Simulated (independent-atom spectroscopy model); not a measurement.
X-ray reflectivity of SiC / IrO₂ / La₂O₃ / InP

Simulated: specular X-ray reflectivity by Parratt recursion with Névot-Croce roughness and Henke factors; no beam divergence or background; θ is the grazing angle of incidence, not 2θ. Photon energy 8047.8 eV; layers from the top.

```tsv
layer	density (g/cm³)	thickness (nm)	roughness of its top (nm)
SiC	3.06	16.3	0.4
IrO₂	10.05	14.5	0.88
La₂O₃	5.77	29.2	0.93
InP	4.81	substrate	0.47
```

(θ (°), log₁₀ R): (0.070, 0.00), (0.090, -0.01), (0.110, -0.01), (0.130, -0.01), (0.150, -0.01), (0.170, -0.01), (0.190, -0.02), (0.210, -0.02), (0.230, -0.03), (0.250, -0.04), (0.270, -0.05), (0.290, -0.10), (0.310, -0.19), (0.330, -0.26), (0.350, -0.22), (0.370, -0.20), (0.390, -0.24), (0.410, -0.34), (0.430, -0.56), (0.450, -0.97), (0.470, -1.63), (0.490, -2.29), (0.510, -2.55), (0.530, -2.34), (0.550, -1.87), (0.570, -1.57), (0.590, -1.49), (0.610, -1.57), (0.630, -1.75), (0.650, -2.02), (0.670, -2.50), (0.690, -3.55), (0.710, -4.26), (0.730, -4.06), (0.750, -4.88), (0.770, -3.57), (0.790, -3.05), (0.810, -2.67), (0.830, -2.44), (0.850, -2.41), (0.870, -2.53), (0.890, -2.75), (0.910, -3.03), (0.930, -3.49), (0.950, -4.77), (0.970, -4.32), (0.990, -4.06), (1.010, -4.52), (1.030, -4.23), (1.050, -3.78)

The reflectivity stays below one half from 0.41° on. Away from its ends the grid shows 6 minima deeper than 0.02 in log₁₀ R, and log₁₀ R is -3.8 at 1.05°. Above the critical angle this step would barely resolve the fastest fringes.
